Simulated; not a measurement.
ZnO (rock salt, Fm-3m) at seven volumes, r²SCAN (plane waves, PAW), scaled uniformly. One row is withheld.

```csv
V (Å³/atom),P (GPa),gap on the k-mesh (eV)
8.843,?,?
9.134,13.75,1.91
9.426,6.32,1.74
9.718,0.00,1.59
10.009,-5.36,1.44
10.301,-9.92,1.31
10.592,-13.79,1.18
```

Problem. Fit the shown pressures and predict the withheld one.

Solution. P = (3/2)B₀(x^(7/2) − x^(5/2))[1 + (3/4)(B′ − 4)(x − 1)] with x = (V₀/V)^(2/3). Least squares on the six rows gives V₀ = 9.718 Å³/atom, B₀ = 194 GPa, B′ = 4.41. At V = 8.843, x = 1.0649 and P = 22.55 GPa. The run itself gave 22.50 GPa.

Problem. Do the same for the gap.

Solution. A parabola in y = ln(V/V₀) gives E_g = 1.59 + (-5.0)y + (3)y² eV; at y = -0.0944 that is 2.09 eV. The run gave 2.08 eV.

This is a known high-pressure phase of the composition, computed here with static nuclei; its zero-pressure volume is the relaxed one, and the other rows are compressed or stretched from it. The r²SCAN relaxation kept the symmetry of its start; whether a distortion lowers the energy is not shown.

Potentials: the earlier of the program's two PAW sets. The files were generated under PBE; for other functionals the program regenerates the frozen cores, and for LDA and PBEsol the local potential too.
